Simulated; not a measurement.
TiPbO3 (cubic perovskite), relaxed with LDA (plane waves, PAW): a = b = c = 3.885 Å, α = β = γ = 90.00°.

- gap (eV) = 1.52
- ΔH_f (eV/atom) = -2.43
- B₀ by P(V) fit (GPa) = 206

Problem. The same phase is relaxed and computed with PBE in the same code. What are the cell and these values now?

Solution. a = 3.9666 Å, b = 3.9666 Å, c = 3.9666 Å, α = 90.00°, β = 90.00°, γ = 90.00°.

gap (eV): 1.66
ΔH_f (eV/atom): -2.25
B₀ by P(V) fit (GPa): 173

Not the usual ambient phase: TiPbO3, cubic perovskite. Unstable at this level: TiPbO3, cubic perovskite with LDA. All cells were relaxed under the symmetry of their starts (and spin orders); stability against distortions was not tested throughout. Named crystals with no word on spin ran without spin polarisation. Spin–orbit coupling is left out wherever it is not named.

Potentials: the earlier of the program's two PAW sets. The files were generated under PBE; for other functionals the program regenerates the frozen cores, and for LDA and PBEsol the local potential too.

The program is a plane-wave DFT code.

Formation energies count from the lowest solids of the elements computed at the same level, not from gases.
